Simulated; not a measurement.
## RhCl4 and its competing phases

Level of theory: DFT PBE, scalar-relativistic, plane waves, PAW. All cells share a 420 eV cutoff and Γ-centred k meshes spaced about 0.3 Å⁻¹ or finer (0.25 for metals, 2π included). Spin is collinear in cells that carry moments; the others ran without spin or lost their moments.

Formation energies are uncorrected and refer to the elements' standard structures at the same level (Cl₂ as a molecule).

These are static total energies at zero pressure. No dispersion correction is applied, so the spacing and binding between layers, chains or molecules are poorly described (RhCl4 Cmmm, RhCl3 C2/m). Another magnetic order may lie lower.

The competitors are the elements and 2 reference phases of this chemical system (from databases or known types: RhCl2, RhCl3), relaxed at the same level; other known phases may be missing.

The candidate was reached from: OsCl4 type (Cmmm).

```
CELL_PARAMETERS angstrom
4.18844 -4.86828 0.00000
4.18844 4.86828 0.00000
0.00000 0.00000 6.89812
ATOMIC_POSITIONS crystal
Rh 0.00000 0.00000 0.00000
Rh 0.00000 0.00000 0.50000
Cl 0.83430 0.16570 0.25000
Cl 0.16570 0.83430 0.25000
Cl 0.27249 0.27249 0.00000
Cl 0.72751 0.72751 0.00000
Cl 0.83430 0.16570 0.75000
Cl 0.16570 0.83430 0.75000
Cl 0.27249 0.27249 0.50000
Cl 0.72751 0.72751 0.50000
```

The lowest competing mixture at this composition:

```csv
phase,space group,source,share of atoms,ΔE_f (eV/atom)
Cl₂ gas,-,element,0.2000,0.000
RhCl3,C2/m (No. 12),Materials Project,0.8000,-0.684
```

Question: What are the hull's energy here, the candidate's formation energy and its margin?

Answer: The hull lies at -0.547 eV/atom, the weighted sum of the last column. The candidate has -0.480 eV/atom, which is 67 meV/atom above it (68 meV/atom from unrounded values). The candidate matches no cell in the subsets of the Crystallography Open Database and the Materials Project at hand. At finite temperature the entropy of the gas favours decomposition further. 
